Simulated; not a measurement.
In DFT-PBE with PAW potentials, FeBiO3 in the orthorhombic phase (Ima2; Bi on 4b, Fe on 4a, O on 8c, O on 4b) relaxes to a = 7.571 Å, b = 5.809 Å, c = 5.998 Å. Against the elements it lies at -1.19 eV/atom, with no fitted shifts.

It is gapped at this level: 1.05 eV (indirect). The hole mass is 1.3, 1.8, 2.2 mₑ (principal values). The magnetic state found is antiferromagnetic.

The start of the workflow was typed in or built on a structure type; neither database checked (COD, Materials Project) lists it. It is not the phase usual at ambient conditions (space group No. 161). The cell was relaxed with PBE under the symmetry of its start, as lowered by the spin order; its stability against distortions is not shown here. Magnetic state: antiferromagnetic, chosen from 3 collinear starts compared on coarse meshes (ties went to the first, and starts can fall back to one state), not a proven ground state. No Hubbard U is applied. The references are the lowest solids computed at this level, not always the standard phases (solids in place of the gases). Scalar-relativistic: spin–orbit coupling is off unless named, which matters more the heavier the elements.

Potentials: the later of the program's two PAW sets.
